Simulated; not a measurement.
A starting guess for TiGe:

```yaml
crystal:
  lattice:
    - [5.60624, 0.00000, 0.00000]
    - [-2.80312, 4.85515, 0.00000]
    - [0.00000, 0.00000, 4.52376]
  atoms:
    - { symbol: Ti, position: [0.50000, 0.00000, 0.00000] }
    - { symbol: Ti, position: [0.50000, 0.50000, 0.00000] }
    - { symbol: Ti, position: [0.00000, 0.50000, 0.00000] }
    - { symbol: Ge, position: [0.00000, 0.00000, 0.00000] }
    - { symbol: Ge, position: [0.33333, 0.66667, 0.50000] }
    - { symbol: Ge, position: [0.66667, 0.33333, 0.50000] }
```

**Question.** What pressure does plane-wave PAW PBE find here?

**Answer.** -6.5 GPa.

**Question.** Cell and atoms are relaxed under the start's symmetry. What changes?

**Answer.** The volume shrinks by 7.2 % and the energy changes by -32 meV/atom; space group P6/mmm. Structure at the end of this first relaxation, on a coarse k-mesh:
```yaml
crystal:
  lattice:
    - [5.48624, 0.00000, 0.00000]
    - [-2.74312, 4.75122, 0.00000]
    - [0.00000, 0.00000, 4.38397]
  atoms:
    - { symbol: Ti, position: [0.50000, 0.00000, 0.00000] }
    - { symbol: Ti, position: [0.50000, 0.50000, 0.00000] }
    - { symbol: Ti, position: [0.00000, 0.50000, 0.00000] }
    - { symbol: Ge, position: [0.00000, 0.00000, 0.00000] }
    - { symbol: Ge, position: [0.33333, 0.66667, 0.50000] }
    - { symbol: Ge, position: [0.66667, 0.33333, 0.50000] }
```

The cell is a constructed one: a structure type filled with these elements; neither database checked (COD, Materials Project) lists it. Whether it is the stable phase at ambient conditions was not checked. Symmetry was held in the PBE relaxation; its stability against distortions is not shown here. The run is not spin-polarised.

Potentials: the later of the program's two PAW sets.
